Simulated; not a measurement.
CsCl (CsCl type), relaxed with PBEsol (plane waves, PAW): a = 4.0686 Å, b = 4.0686 Å, c = 4.0686 Å, α = 90.00°, β = 90.00°, γ = 90.00°.

| Property | Result |
|---|---|
| gap (eV) | 5.23 |
| ΔH_f (eV/atom) | -1.96 |
| B₀ by P(V) fit (GPa) | 18.5 |

Problem. The same phase is relaxed and computed with LDA in the same code. What are the cell and these values now?

Solution. a = 3.9694 Å, b = 3.9694 Å, c = 3.9694 Å, α = 90.00°, β = 90.00°, γ = 90.00°.

gap (eV): 4.99
ΔH_f (eV/atom): -2.03
B₀ by P(V) fit (GPa): 24.8

All cells were relaxed under the symmetry of their starts (and spin orders); stability against distortions was not tested throughout. Scalar-relativistic: spin–orbit coupling is off unless named, which matters more the heavier the elements.

Potentials: the earlier of the program's two PAW sets. The files were generated under PBE; for other functionals the program regenerates the frozen cores, and for LDA and PBEsol the local potential too.

The program is a plane-wave DFT code.

Formation energies count from the lowest solids of the elements computed at the same level, not from gases.
